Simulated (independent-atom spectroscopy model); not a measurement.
**X-ray reflectivity of Sc / SrTiO₃**

Model calculation of the specular X-ray reflectivity by Parratt recursion with Névot-Croce roughness and Henke factors; no beam divergence or background; θ is the grazing angle of incidence, not 2θ. Photon energy 8047.8 eV; layers from the top.

| layer | density (g/cm³) | thickness (nm) | roughness of its top (nm) |
| --- | --- | --- | --- |
| Sc | 2.92 | 7.13 | 0.86 |
| SrTiO₃ | 5.12 | substrate | 0.45 |

(θ (°), log₁₀ R): (0.100, -0.03), (0.150, -0.04), (0.200, -0.07), (0.250, -0.11), (0.300, -0.25), (0.350, -1.79), (0.400, -3.45), (0.450, -2.50), (0.500, -2.31), (0.550, -2.31), (0.600, -2.39), (0.650, -2.54), (0.700, -2.73), (0.750, -2.98), (0.800, -3.31), (0.850, -3.75), (0.900, -4.43), (0.950, -5.72), (1.000, -4.75), (1.050, -4.32), (1.100, -4.14), (1.150, -4.09), (1.200, -4.12), (1.250, -4.20), (1.300, -4.34), (1.350, -4.53), (1.400, -4.77), (1.450, -5.07), (1.500, -5.38), (1.550, -5.58), (1.600, -5.57), (1.650, -5.47), (1.700, -5.40), (1.750, -5.38), (1.800, -5.41), (1.850, -5.47), (1.900, -5.57), (1.950, -5.70), (2.000, -5.85), (2.050, -6.00), (2.100, -6.13), (2.150, -6.23), (2.200, -6.30), (2.250, -6.34), (2.300, -6.38), (2.350, -6.43), (2.400, -6.48), (2.450, -6.56), (2.500, -6.64), (2.550, -6.73)

The reflectivity stays below one half from 0.35° on. Away from its ends the grid shows 3 minima deeper than 0.02 in log₁₀ R, and log₁₀ R is -6.7 at 2.55°.
